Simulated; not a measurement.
TiPbO3:
```
TiPbO3
1.0
    3.84229     0.00000     0.00000
    0.00000     3.84229     0.00000
    0.00000     0.00000     4.48474
Ti Pb O
1 1 3
Cartesian
  1.92115   1.92115   2.13016
  0.00000   0.00000   0.10535
  1.92115   1.92115   3.87144
  1.92115   0.00000   1.66895
  0.00000   1.92115   1.66895
```

Relaxed with r²SCAN.

**Question.** Map the electron localisation function on the plane through (0.500, 0.500, 0.475) spanned by u = [0, 0, 1] and v = [1, 1, 0] in lattice vectors, from r²SCAN in a plane-wave PAW code.

**Answer.** x is the fraction of u, y of v (the angle between them is 90°; rows are the nearest grid lines); atoms in the plane: Ti at (0.00, 0.00), Pb at (0.55, 0.50), O at (0.39, 0.00).
```
|01553697337998400179610|
|13653698558998400168721|
|67742699889997300036766|
|43201478988742000000124|
|00000256654210000000000|
|00000112111000000000000|
|00000000011111100000000|
|00000001233443211000000|
|00000023445555431100000|
|00001355553212344210000|
|00001455541000134310000|
|00002555530000024421000|
|00002555530000024421000|
|00001455541000134310000|
|00001355553212344210000|
|00000023445555431100000|
|00000001233443211000000|
|00000000011111100000000|
|00000112111000000000000|
|00000256654210000000000|
|43201478988742000000124|
|67742699889997300036766|
|13653698558998400168721|
|01553697337998400179610|
```
Scale: ten equal steps from 0.004 (start of '0') to 0.846 (end of '9'), in the order '0123456789'; x runs from 0.000 to 1.00, y from 0.000 (bottom) to 1.00 (top).

The density is the valence pseudo-density with augmentation charge, so density and ELF within about 1 Å of a nucleus are not all-electron values.

Space group P4mm. Its axis ratio c/a = 1.17 departs by over 6 % from that of the usual cell of this phase: another minimum, or an error of the functional. The cell was relaxed with r²SCAN under the symmetry of its start; phonons on a q-mesh show no instability. The run is not spin-polarised. Scalar-relativistic: spin–orbit coupling is off unless named, which matters more the heavier the elements.

Potentials: the later of the program's two PAW sets.
